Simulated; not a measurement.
This guess for MoRu₃ is about to be relaxed.

```cif
data_structure
_symmetry_space_group_name_H-M 'P-6m2'
_symmetry_Int_Tables_number 187
_cell_length_a 2.7218
_cell_length_b 2.7218
_cell_length_c 9.0565
_cell_angle_alpha 90.000
_cell_angle_beta 90.000
_cell_angle_gamma 120.000
_cell_volume 58.10
loop_
_atom_site_label
_atom_site_type_symbol
_atom_site_symmetry_multiplicity
_atom_site_Wyckoff_symbol
_atom_site_fract_x
_atom_site_fract_y
_atom_site_fract_z
_atom_site_occupancy
Mo1 Mo 1 e 0.66667 0.33333 0.00000 1
Ru1 Ru 2 h 0.33333 0.66667 0.75000 1
Ru2 Ru 1 f 0.66667 0.33333 0.50000 1
```

The calculation used DFT PBE, scalar-relativistic, plane waves, PAW. Cutoff 420 eV, Gaussian smearing, Γ-centred meshes. Cell and atoms relax first on a coarse mesh and then on a finer one. In between, the cell is made exact in the group found at 0.06 Å. In metals the finer mesh still leaves noise of several meV/atom or more. The steps can't lower the symmetry of their start. No spin polarisation in the relaxation; trial moments died out in a coarse test.

A guess keeps its type if space group and coordination stay and the shape of the cell changes little (axis ratios within about 15 %, angles within 6°); the volume may change.

**Question.** Does this structure survive the relaxation?

**Answer.** It keeps its type. The symmetry stays P-6m2 (No. 187). The volume per atom shrinks by 1.7 %, from 14.5 to 14.3 Å³. The shortest distance goes from 2.72 Å (Mo–Mo and Ru–Ru) to 2.66 Å (Ru–Ru). The ratio c/a of the conventional cell changes by a factor of 0.96. Counting neighbours within 15 % of an atom's shortest distance, the start has Mo 12, Ru 12 and the end Mo 12, Ru 12.

The last run used an 18×18×6 mesh (in the run's order of axes) for its 4-atom cell and Gaussian smearing of 0.10 eV. A structure relaxed within its symmetry needn't be a true minimum.

Wall time of the runs with 4 atoms in the input, where recorded: PBE single point (2 runs), 5 to 19 s each; PBE cell relaxation (2 runs), 27 s to 3.9 min each. They ran on one thread of Intel Xeon at 2.5 GHz (Skylake/Cascade Lake). Launch command: `dft run input.yaml --threads 1 --pin off --max-ram 2560MiB --backend cpu --events-out ev --progress --plain --runs-dir out`. The times give a sense of scale, and aren't a controlled comparison. The hosts were shared, so the times are rough. The program was a development build.
